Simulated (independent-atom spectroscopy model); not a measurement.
## Ion backscattering of Er₄Ge₆Rh₇

Material: Er₄Ge₆Rh₇, density 10.595 g/cm³ (from a DFT-relaxed cell). Simulated ion backscattering from a thin film (Rutherford cross sections with L'Ecuyer screening, mean atomic weights, no energy loss or resonances); ideal resolution, and atoms about as light as the ion give no peak.

Conditions: 2 MeV ⁴He ions, scattering angle 170°.

```csv
energy (keV),assignment,relative intensity,kinematic factor,cross section (b/sr)
1607,Ge,33.3,0.8033,1.33
1714,Rh,76.9,0.8569,2.64
1819,Er,100.0,0.9094,5.99
```

Q: How do the shares of the listed intensity compare with the atomic fractions?

A: Er: 47.6 % of the intensity, 23.5 % of the atoms; Rh: 36.6 % of the intensity, 41.2 % of the atoms; Ge: 15.9 % of the intensity, 35.3 % of the atoms. The Rutherford cross section grows roughly as Z².
